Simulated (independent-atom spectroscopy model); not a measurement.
# AlPt₂: neutron scattering length density

Material: AlPt₂, density 15.785 g/cm³ (from a DFT-relaxed cell). Computed from tabulated neutron scattering lengths and cross sections; absorption goes as the wavelength, and magnetic scattering is left out.

Wavelength 1.54 Å.

| Item | Value |
| --- | --- |
| Scattering length density | 5.16 × 10⁻⁶ Å⁻² |
| Critical q | 0.0161 Å⁻¹ |
| Absorption coefficient | 0.407 cm⁻¹ |
| Incoherent coefficient | 0.00611 cm⁻¹ |
| N × coherent cross section (no crystal structure) | 0.562 cm⁻¹ |
| 1/e length, absorption and incoherent | 24.2 mm |
| X-ray scattering length density at Cu Kα (rₑNΣf₁, Henke) | 103 × 10⁻⁶ Å⁻² |
